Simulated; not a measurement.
Nb2C (space group Pnma)

```
Nb2C
1.0
   10.80933     0.00000     0.00000
    0.00000     3.05695     0.00000
    0.00000     0.00000     4.91748
Nb C
8 4
Direct
  0.29601   0.75000   0.73587
  0.70399   0.25000   0.26413
  0.20399   0.25000   0.23587
  0.79601   0.75000   0.76413
  0.54503   0.25000   0.75369
  0.45497   0.75000   0.24631
  0.95497   0.75000   0.25369
  0.04503   0.25000   0.74631
  0.37525   0.25000   0.99143
  0.62475   0.75000   0.00857
  0.12475   0.75000   0.49143
  0.87525   0.25000   0.50857
```

Computed with LDA (plane waves to 420 eV, PAW, scalar-relativistic). Harmonic phonons by density-functional perturbation theory on a 4×12×8 k mesh, in cm⁻¹ and rounded to 5; i marks imaginary ones, q is in fractions of the reciprocal vectors of the cell shown, and the three acoustic modes at Γ are left out. Nb2C is run without spin polarisation. Nb2C was relaxed with its symmetry unable to fall. This structure of Nb2C comes from the Materials Project and wasn't matched to a measured cell, so whether it has been observed is unchecked.

Task: Is the structure dynamically stable at Γ?

Result: No imaginary mode at these points (lowest 100 cm⁻¹ at Γ); other wave vectors were not tested.

Task: Predict the phonon wavenumbers at Γ.

Result: 
```csv
q,wavenumbers (cm⁻¹)
Γ,"100, 110, 125, 125, 175, 185, 185, 190, 190, 195, 195, 200, 205, 205, 230, 235, 240, 255, 275, 300, 305, 595, 600, 600, 620, 630, 635, 640, 650, 655, 660, 670, 680"
```
